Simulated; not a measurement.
InCl:
```
InCl
1.0
    2.12034    -6.27155     0.00000
    2.12034     6.27155     0.00000
    0.00000     0.00000     4.54816
In Cl
2 2
Direct
  0.38566   0.61434   0.75000
  0.61434   0.38566   0.25000
  0.83772   0.16228   0.25000
  0.16228   0.83772   0.75000
```

Relaxed with r²SCAN+D4. Special points in fractions of this cell's reciprocal vectors: Γ (0.000, 0.000, 0.000); Y (-0.500, 0.500, 0.000); C0 (-0.279, 0.721, 0.000); Σ0 (0.279, 0.279, 0.000); Z (0.000, 0.000, 0.500); A0 (0.279, 0.279, 0.500); E0 (-0.279, 0.721, 0.500); T (-0.500, 0.500, 0.500); S (0.000, 0.500, 0.000); R (0.000, 0.500, 0.500).

### Question
List the band energies nearest the valence-band maximum at these points for r²SCAN+D4 (plane waves, PAW).

### Answer
In eV from the valence-band maximum; about four levels below and three above (degenerate sets whole), none deeper than 8.9 eV; points with the same levels are listed once.

```tsv
k	below	above
Γ	-3.56 -3.09 -2.98 -0.99	3.82 4.71 4.88
Y	-3.20 -2.91 -1.85 -1.54	2.40 4.10 5.16
C0	-3.19 -3.11 -1.65 -0.04	1.91 2.55 3.28
Z	-3.06 -3.06 -1.10 -1.10	2.79 2.79 4.49 4.49
A0	-3.46 -3.46 -1.80 -1.80	2.90 2.90 4.18 4.18
T	-3.08 -3.08 -3.08 -3.08 -0.95 -0.95	2.23 2.23 4.76 4.76
S	-3.26 -3.21 -1.60 -0.05	1.79 2.56 3.35
R	-3.63 -3.63 -1.91 -1.91	3.32 3.32 3.76 3.76
```

Space group Cmcm. The workflow started from a Materials Project entry (that database holds measured and hypothetical structures alike); the Crystallography Open Database copy checked does not list it. COD files the formula under space group No. 198, so this cell is another polymorph or a model. Its standing as an ambient phase is unchecked. Symmetry was held in the r²SCAN+D4 relaxation; whether a distortion lowers the energy is not shown. Scalar-relativistic: spin–orbit coupling is off unless named, which matters more the heavier the elements.

Potentials: the later of the program's two PAW sets.
